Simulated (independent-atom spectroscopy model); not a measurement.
# X-ray reflectivity of Ir / NbN / WSe₂ / Al₂O₃ / SiO₂

Calculated: specular X-ray reflectivity by Parratt recursion with Névot-Croce roughness and Henke factors; no beam divergence or background; θ is the grazing angle of incidence, not 2θ. Photon energy 8047.8 eV; layers from the top.

| layer | density (g/cm³) | thickness (nm) | roughness of its top (nm) |
| --- | --- | --- | --- |
| Ir | 20.72 | 8.83 | 0.21 |
| NbN | 8.18 | 2.69 | 0.47 |
| WSe₂ | 9.21 | 5.44 | 0.4 |
| Al₂O₃ | 3.57 | 9.75 | 0.98 |
| SiO₂ | 2.2 | substrate | 0.27 |

(θ (°), log₁₀ R): (0.090, -0.01), (0.130, -0.02), (0.170, -0.03), (0.210, -0.03), (0.250, -0.04), (0.290, -0.05), (0.330, -0.06), (0.370, -0.07), (0.410, -0.09), (0.450, -0.11), (0.490, -0.16), (0.530, -0.23), (0.570, -0.31), (0.610, -0.44), (0.650, -0.68), (0.690, -1.08), (0.730, -1.59), (0.770, -1.87), (0.810, -1.66), (0.850, -1.54), (0.890, -1.59), (0.930, -1.67), (0.970, -1.70), (1.010, -1.79), (1.050, -2.02), (1.090, -2.39), (1.130, -2.69), (1.170, -2.78), (1.210, -2.70), (1.250, -2.50), (1.290, -2.37), (1.330, -2.38), (1.370, -2.48), (1.410, -2.56), (1.450, -2.61), (1.490, -2.76), (1.530, -3.04), (1.570, -3.29), (1.610, -3.32), (1.650, -3.31)

The reflectivity stays below one half from 0.57° on. Away from its ends the grid shows 2 minima deeper than 0.02 in log₁₀ R, and log₁₀ R is -3.3 at 1.65°.
